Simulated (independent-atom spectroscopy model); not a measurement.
Calculated for a thin film: kinematic factor at the mean atomic weight, Rutherford cross section in the laboratory frame with L'Ecuyer screening, area = atoms × cross section. Energy loss, isotope splitting and nuclear resonances are left out, resolution is ideal, and atoms about as light as the ion give no peak. Conditions: 1 MeV ⁴He ions, scattering angle 165°.

Q: Which composition gives this spectrum?

```
energy (keV)  relative intensity
         366                 5.3
         431                 7.0
         835               100.0
         862                97.5
         892                71.9
```

In this model the signal per atom, relative to the largest, is 0.0184 for the peak at 366, 0.0242 for the peak at 431, 0.463 for the peak at 835, 0.677 for the peak at 862, 1.00 for the peak at 892.

A. BaSr₃Pd₂O₄F₄
B. Ba₂Sr₃Pd₂O₅F₄
C. Ba₂Sr₂PdO₈F₅
D. BaSrPdO₂F₂

A: A. Assignments: 366 O, 431 F, 835 Sr, 862 Pd, 892 Ba. Intensity over signal per atom gives O 5.3/0.0184 ≈ 290, F 7.0/0.0242 ≈ 290, Sr 100.0/0.463 ≈ 220, Pd 97.5/0.677 ≈ 140, Ba 71.9/1.00 ≈ 72, in the ratio 4 : 4 : 3 : 2 : 1.
